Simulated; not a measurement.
Relaxed YN (rock salt):

```xyz
2
Lattice="0.0000 2.4281 2.4281 2.4281 0.0000 2.4281 2.4281 2.4281 0.0000" Properties=species:S:1:pos:R:3 pbc="T T T"
Y      0.0000     0.0000     0.0000
N      2.4281     2.4281     2.4281
```

The atoms are displaced by Q × the pattern below (from a DFPT mode at Γ, largest move 1; Q in Å), at fixed cell. It is one choice among 3 degenerate patterns.

```csv
atom,x,y,z
Y1,0.000,0.000,-0.158
N2,0.000,0.000,1.000
```

Method: PBEsol (plane waves to 420 eV, PAW, scalar-relativistic). k mesh 12×12×12 (Γ-centred), Fermi-Dirac smearing 0.05 eV. E stands for the smeared free energy. The relaxation of YN began in P3_121 and ended in this group. YN is run without spin polarisation. YN was relaxed with its symmetry unable to fall. ΔE is measured from the undisplaced structure.

Successive frames, forces in eV/Å:

| frame | ΔE (meV/cell) | F on Y1 | F on N2 |
|---|---|---|---|
| Q = -0.280 Å | 229.6 | (0.000, 0.000, -2.040) | (0.000, 0.000, 2.040) |
| Q = -0.233 Å | 136.7 | (0.000, 0.000, -1.422) | (0.000, 0.000, 1.422) |
| Q = -0.187 Å | 73.7 | (0.000, 0.000, -0.931) | (0.000, 0.000, 0.931) |
| Q = -0.140 Å | 34.1 | (0.000, 0.000, -0.554) | (0.000, 0.000, 0.554) |

What are the energy and the forces in the next frame, Q = -0.093 Å?

ΔE (meV/cell) = 12.1.

| atom | Fx | Fy | Fz |
|---|---|---|---|
| Y1 | 0.000 | 0.000 | -0.278 |
| N2 | 0.000 | 0.000 | 0.278 |

(For displaced atoms, the force is minus the slope of the energy, and its curvature is a force constant, which sets phonon frequencies.)
